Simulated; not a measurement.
A starting guess for W:

```
CELL_PARAMETERS angstrom
     -1.58000     1.58000     1.58000
      1.58000    -1.58000     1.58000
      1.58000     1.58000    -1.58000
ATOMIC_POSITIONS crystal
  W  0.00000 0.00000 0.00000
```

What pressure does DFT-LDA with PAW potentials find here?

-7.2 GPa.

Cell and atoms are relaxed under the start's symmetry. What changes?

The volume shrinks by 2.2 % and the energy changes by -8 meV/atom; space group Im-3m. Structure at the end of this first relaxation, on a 15×15×15 k-mesh:
```
CELL_PARAMETERS angstrom
     -1.56816     1.56816     1.56816
      1.56816    -1.56816     1.56816
      1.56816     1.56816    -1.56816
ATOMIC_POSITIONS crystal
  W  0.00000 0.00000 0.00000
```

The cell was relaxed with LDA under the symmetry of its start. The run is not spin-polarised. Spin–orbit coupling is left out wherever it is not named.

Potentials: the earlier of the program's two PAW sets. The files were generated under PBE; for other functionals the program regenerates the frozen cores, and for LDA and PBEsol the local potential too.
